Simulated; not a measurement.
Input:

Input:
```yaml
crystal:
  lattice:
    - [3.4937197358, 0.0, 0.0]
    - [-1.7468598679, 3.0256500449, 0.0]
    - [0.0, 0.0, 5.5921961153]
  atoms:
    - { symbol: Tl, position: [0.3333333333, 0.6666666667, 0.75] }
    - { symbol: Tl, position: [0.6666666667, 0.3333333333, 0.25] }
kpoints:
  mp_grid: { grid: [13, 13, 8] }
basis: { xc_grid: 2 }
hamiltonian:
  xc: pbe
  dispersion: d3bj
  pseudopotentials: { paw: { folder: ./paw }, kind: paw }
scf:
  occupations: { method: gaussian, width: 0.1 }
relax:
  f_tol: 0.01
  max_steps: 60
  cell: { stress_tol: 0.008 }
output: { eigenvalues: true }
```

Output (shortened):

```
Pseudopotential: Tl, paw, valence charge 13
Functional definition: PBE
Crystal: 2 atoms, lattice volume = 59.114 Å³
Basis set: ecut = 420 eV, 1117 PW (Γ), exchange–correlation on 48×48×80 points (8 copies of the dense FFT grid, shifted against one another)
Bands: 17, of which v1, the nominal top of the filled ones, is band 13 counted from 1 (12 counted from 0)
Symmetry: 24 space group operations
Space group: P63/mmc (ITA 194), of the structure as read, at distance tolerance 3.9e-5 Å
k-points: 105 of 1352
SCF iter   1: F=—  HF=-22893.335631 eV  |F-HF|=—  |Δ(HF+E_count)|=         —  Δρ=1.21e-2  dr2=1.33e-1  ethr=3.10e-3  ⟨swp⟩=5.7  Hψ=8517  notcnv=0
preconditioner: auto → Kerker (q_TF=auto, 2.379 Å⁻¹)
SCF iter   2: F=—  HF=-22893.294330 eV  |F-HF|=—  |Δ(HF+E_count)|=   4.13e-2  Δρ=6.70e-3  dr2=4.03e-2  ethr=5.11e-4  ⟨swp⟩=1.7  Hψ=3087  notcnv=0  defer=1
SCF iter   3: F=—  HF=-22893.283004 eV  |F-HF|=—  |Δ(HF+E_count)|=   1.13e-2  Δρ=1.89e-3  dr2=2.06e-3  ethr=1.55e-4  ⟨swp⟩=2.3  Hψ=2819  notcnv=0  defer=3
SCF iter   4: F=—  HF=-22893.283145 eV  |F-HF|=—  |Δ(HF+E_count)|=   1.41e-4  Δρ=2.79e-4  dr2=3.84e-5  ethr=7.93e-6  ⟨swp⟩=2.0  Hψ=3251  notcnv=0  defer=18
SCF iter   5: F=—  HF=-22893.283194 eV  |F-HF|=—  |Δ(HF+E_count)|=   4.87e-5  Δρ=6.16e-5  dr2=1.90e-6  ethr=1.48e-7  ⟨swp⟩=2.8  Hψ=3143  notcnv=0  defer=18
SCF iter   6: F=—  HF=-22893.283196 eV  |F-HF|=—  |Δ(HF+E_count)|=   2.19e-6  Δρ=1.35e-5  dr2=1.08e-7  ethr=7.32e-9  ⟨swp⟩=2.1  Hψ=3129  notcnv=0  defer=18
SCF iter   7: F=-22893.283196 eV  HF=-22893.283196 eV  |F-HF|=2.87e-9  |Δ(HF+E_count)|=   1.28e-7  Δρ=2.79e-6  dr2=5.47e-9  ethr=3.85e-10  ⟨swp⟩=5.0  Hψ=5875  notcnv=0
SCF 1 converged in 7 iterations: F = -22893.283196 eV  dr2 = 5.47e-9
relax step   1: F+E_penalty+E_count = -22893.28319617 eV  Δ(F+E_penalty+E_count) = +0.000e0 eV  max|allowed force component| = 9.252e-18 eV/Å  Δτ_max = 0.0000 Å  P = -0.012 GPa  Ω = 59.114 Å³  (7 SCF iters, dr2 threshold 1.00e-7 eV, accepted)
Crystal: 2 atoms, lattice volume = 59.096 Å³
iter 1 solved again at ethr=2.86e-10 eV; its pass at ethr=3.10e-3 eV (dr2=7.44e-8 eV) is discarded
SCF iter   1: F=—  HF=-22893.283194 eV  |F-HF|=—  |Δ(HF+E_count)|=         —  Δρ=7.60e-6  dr2=4.88e-8  ethr=2.86e-10  ⟨swp⟩=3.0  Hψ=11687  notcnv=0
preconditioner: auto → Kerker (q_TF=auto, 2.379 Å⁻¹)
SCF iter   2: F=—  HF=-22893.283200 eV  |F-HF|=—  |Δ(HF+E_count)|=   5.17e-6  Δρ=4.74e-6  dr2=1.94e-8  ethr=1.88e-10  ⟨swp⟩=2.0  Hψ=3113  notcnv=0
SCF iter   3: F=-22893.283200 eV  HF=-22893.283200 eV  |F-HF|=5.82e-11  |Δ(HF+E_count)|=   3.54e-9  Δρ=1.10e-6  dr2=1.06e-9  ethr=6.13e-12  ⟨swp⟩=2.0  Hψ=6732  notcnv=0
SCF 2 converged in 3 iterations: F = -22893.283200 eV  dr2 = 1.06e-9
relax step   2: F+E_penalty+E_count = -22893.28319960 eV  Δ(F+E_penalty+E_count) = -3.437e-6 eV  max|allowed force component| = 2.718e-17 eV/Å  Δτ_max = 0.0000 Å  P = -0.002 GPa  Ω = 59.096 Å³  energy of the carried Pulay correction = +1.750e-6 eV  (3 SCF …
Crystal: 2 atoms, lattice volume = 59.091 Å³
iter 1 solved again at ethr=3.99e-10 eV; its pass at ethr=3.10e-3 eV (dr2=1.04e-7 eV) is discarded
SCF iter   1: F=—  HF=-22893.283196 eV  |F-HF|=—  |Δ(HF+E_count)|=         —  Δρ=5.90e-6  dr2=3.27e-8  ethr=3.99e-10  ⟨swp⟩=3.3  Hψ=11834  notcnv=0
preconditioner: auto → Kerker (q_TF=auto, 2.379 Å⁻¹)
SCF iter   2: F=—  HF=-22893.283201 eV  |F-HF|=—  |Δ(HF+E_count)|=   5.12e-6  Δρ=4.16e-6  dr2=1.66e-8  ethr=1.26e-10  ⟨swp⟩=1.0  Hψ=1785  notcnv=0
SCF iter   3: F=-22893.283201 eV  HF=-22893.283201 eV  |F-HF|=4.73e-11  |Δ(HF+E_count)|=   1.55e-9  Δρ=5.08e-7  dr2=1.97e-10  ethr=1.00e-12  ⟨swp⟩=3.0  Hψ=7235  notcnv=0
SCF 3 converged in 3 iterations: F = -22893.283201 eV  dr2 = 1.97e-10
relax step   3: F+E_penalty+E_count = -22893.28320069 eV  Δ(F+E_penalty+E_count) = -1.092e-6 eV  max|allowed force component| = 3.469e-17 eV/Å  Δτ_max = 0.0000 Å  P = +0.001 GPa  Ω = 59.091 Å³  energy of the carried Pulay correction = +2.302e-6 eV  (3 SCF …
Crystal: 2 atoms, lattice volume = 59.091 Å³
iter 1 solved again at ethr=5.47e-8 eV; its pass at ethr=3.10e-3 eV (dr2=1.42e-5 eV) is discarded
SCF iter   1: F=—  HF=-22893.283187 eV  |F-HF|=—  |Δ(HF+E_count)|=         —  Δρ=6.81e-7  dr2=2.40e-10  ethr=5.47e-8  ⟨swp⟩=3.0  Hψ=13932  notcnv=0
preconditioner: auto → Kerker (q_TF=auto, 2.379 Å⁻¹)
SCF iter   2: F=—  HF=-22893.283198 eV  |F-HF|=—  |Δ(HF+E_count)|=   1.11e-5  Δρ=4.05e-7  dr2=1.04e-10  ethr=9.23e-13 (applied; sched 1.00e-12)  ⟨swp⟩=2.7  Hψ=3277  notcnv=0
SCF iter   3: F=—  HF=-22893.283198 eV  |F-HF|=—  |Δ(HF+E_count)|=  4.73e-11  Δρ=1.65e-7  dr2=1.79e-11  ethr=3.99e-13 (applied; sched 1.00e-12)  ⟨swp⟩=2.0  Hψ=2155  notcnv=0
SCF iter   4: F=—  HF=-22893.283198 eV  |F-HF|=—  |Δ(HF+E_count)|=  3.64e-12  Δρ=9.13e-8  dr2=1.61e-12  ethr=6.87e-14 (applied; sched 1.00e-12)  ⟨swp⟩=2.9  Hψ=3167  notcnv=0
SCF iter   5: F=-22893.283198 eV  HF=-22893.283198 eV  |F-HF|=7.28e-12  |Δ(HF+E_count)|=  3.64e-12  Δρ=8.75e-9  dr2=3.24e-14  ethr=1.00e-12  ⟨swp⟩=4.2  Hψ=6388  notcnv=0
SCF 4 converged in 5 iterations: F = -22893.283198 eV  dr2 = 3.24e-14
relax step   4: F+E_penalty+E_count = -22893.28319798 eV  Δ(F+E_penalty+E_count) = +2.718e-6 eV  max|allowed force component| = 3.701e-17 eV/Å  Δτ_max = 0.0000 Å  P = +0.001 GPa  Ω = 59.091 Å³  stress off target by 2.34e-3 GPa  SCF on the basis re-selected at …
basis re-selected at this cell: Δ(F+E_penalty+E_count) = +2.718e-6 eV, ΔP =  0.000 GPa vs the last step
the relaxation is at rest under the 24 symmetry operations that the run kept from its start: a minimum is not shown …
SCF converged after 5 iterations
Stability not checked: this state was not tested for a lower state beside it, because too few of the mixer's solves of this state at the end of the SCF gave a …
Free energy (F): -22893.283198 eV
Harris-Foulkes:  -22893.283198 eV  (|F-HF|=7.28e-12)
Internal energy: -22893.278744 eV  (E = F + TS)
E sigma→0 (E₀):  -22893.280971 eV
Entropy (-TS):   -0.004454 eV (-2.227 meV/atom)
Fermi energy:    10.208400 eV
--- Per-component energies (eV) ---
  E_band       = 10.128204
  E_kinetic    = 533.024385
  E_local      = -1652.954477  (includes V_loc(G=0)·N_el)
  E_nonlocal   = 629.819641
  E_hartree    = 613.239478
  E_xc         = -372.409428
  E_vxc        = -247.207865  (∫ρ·V_xc dr)
  E_paw        = -20369.974559  (= ΣΔE_a)
  E_vpaw       = -479.032357  (= ΣTr[D̂ρ^β])
  E_aug_tail   = -0.000086  (compensation charges beyond the density's cutoff)
  E_ewald      = -2273.360824
  E_disp       = -0.662874  (pairwise vdW)
  E_smearing   = -0.004454  (= −TS)
  E_closure    = 0.000000  (closes the sum)
  Σ components = -22893.283198   (vs F -22893.283198, Δ=0.00e0)
  [band-id]    e_kinetic+e_local+e_nonlocal+2·e_hartree+e_vxc+e_vpaw+e_augmentation_tail = 10.128197   (vs E_band 10.128204, Δ=-7.46e-6)
--- Forces (eV/Å), atoms counted from 1 ---
  atom   1  Tl     0.00000000     0.00000000     0.00000000
  atom   2  Tl     0.00000000     0.00000000     0.00000000
  max |Σ_I F_I| component: 0.00e0 eV/Å
--- Stress (GPa, compression-positive) ---
        0.002336       0.000000       0.000000
        0.000000       0.002336       0.000000
        0.000000       0.000000      -0.000314
  P = ⅓ Tr σ = 0.0015 GPa (0.015 kbar)
--- Band table (eV; the first three rows and the last of 105) ---
  k-point 0: bands = ["-1.5939", "-1.3947", "-1.3781", "-1.3781", "-1.3296", "-1.3296", "-1.2689", "-1.2689", "-0.9584", "-0.9584", "0.3213", "5.0141", "7.4397", "17.9201", "17.9201", "19.9253", "19.9253"]
  k-point 1: bands = ["-1.5840", "-1.3972", "-1.3928", "-1.3928", "-1.3379", "-1.3379", "-1.2404", "-1.2404", "-0.9637", "-0.9637", "0.4044", "4.4224", "8.1976", "17.9870", "17.9870", "19.6272", "19.8471"]
  k-point 2: bands = ["-1.5562", "-1.4120", "-1.4120", "-1.4085", "-1.3593", "-1.3593", "-1.1822", "-1.1822", "-0.9810", "-0.9810", "0.6587", "3.4286", "9.6888", "17.5832", "18.1824", "18.1824", "19.6185"]
  k-point 104: bands = ["-1.5338", "-1.5338", "-1.3263", "-1.3263", "-1.2398", "-1.2398", "-1.1602", "-1.1602", "-0.9432", "-0.9432", "5.9117", "5.9117", "9.2385", "9.2385", "10.6491", "10.6491", "17.5034"]
--- Relaxed structure (3 steps of the walk, 3 accepted, 1 SCFs on fresh bases) ---
  F+E_penalty+E_count = -22893.28319798 eV   max|allowed force component| = 3.701e-17 eV/Å   (the final SCF, on the basis selected at the relaxed cell)
  cell:  # Å, volume = 59.0908 Å³
    - [3.4938842684724456, 0.0, 0.0]
    - [-1.7469421342362228, 3.0257925343799474, 0.0]
    - [0.0, 0.0, 5.589494333241871]
  atoms:
    - { symbol: Tl, position: [0.3333333333333333, 0.6666666666666666, 0.7500000000000001] }
    - { symbol: Tl, position: [0.6666666666666666, 0.3333333333333333, 0.25] }
```

Cost: about 21 core-seconds (a rough figure) on shared cores.

Space group P6_3/mmc (hcp (Mg type)). Symmetry was held in the PBE+D3(BJ) relaxation. The pairwise dispersion correction was not fitted to metals. Scalar-relativistic: spin–orbit coupling is off unless named, which matters more the heavier the elements.

Potentials: the earlier of the program's two PAW sets.

The program is a plane-wave DFT code.
